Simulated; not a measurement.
The relaxed structure here is a generated cell of TiSi2: the first start was made by placing the elements on the sites of a structure type, and the end was not matched to a known phase here, so it may be hypothetical. Known forms of TiSi2 include space group No. 63, 70.

The end point of a relaxation of TiSi$_{2}$. All values below come from r2SCAN (plane waves to 500 eV, PAW, scalar-relativistic).

```xyz
6
Lattice="5.6281 0.0000 0.0000 0.0000 5.6281 0.0000 0.0000 0.0000 5.6281" Properties=species:S:1:pos:R:3 pbc="T T T"
Si     4.2211     4.2211     4.2211
Si     4.2211     1.4070     1.4070
Si     1.4070     4.2211     1.4070
Si     1.4070     1.4070     4.2211
Ti     0.0000     0.0000     0.0000
Ti     2.8140     2.8140     2.8140
```

Problem. Find the space group and the Wyckoff positions (tolerance 0.01 Å).

Solution. Space group Pn-3m, origin choice 1 (No. 224); a = b = c = 5.628 Å, α = β = γ = 90.00°

```json
[
 {"atom": "Si", "site": "4c", "symmetry": ".-3m", "x": "0.7500", "y": "0.7500", "z": "0.7500"},
 {"atom": "Ti", "site": "2a", "symmetry": "-43m", "x": "0.0000", "y": "0.0000", "z": "0.0000"}
]
```

This is the AFLOW prototype A2B_cP6_224_b_a (C3, as in Cu2O).

Problem. Give the shortest distances between elements (the closest pairs, up to four, under 3.6 Å).

Solution. Si–Ti 2.44 Å.

The volume per atom is 29.71 Å³ and the density comes out as 1.94 g/cm³. The band gap is zero (metallic) and the density of states at the Fermi level is about 0.77 states/eV/atom (0.05 eV Fermi–Dirac broadening, 8×8×8 k-mesh).

The run was made without spin polarisation, so a magnetic state is not ruled out.

The run could not lower the symmetry of its start; a shaken copy of this end point relaxes with r2SCAN to P1 (No. 1), 1.70 eV/atom lower.
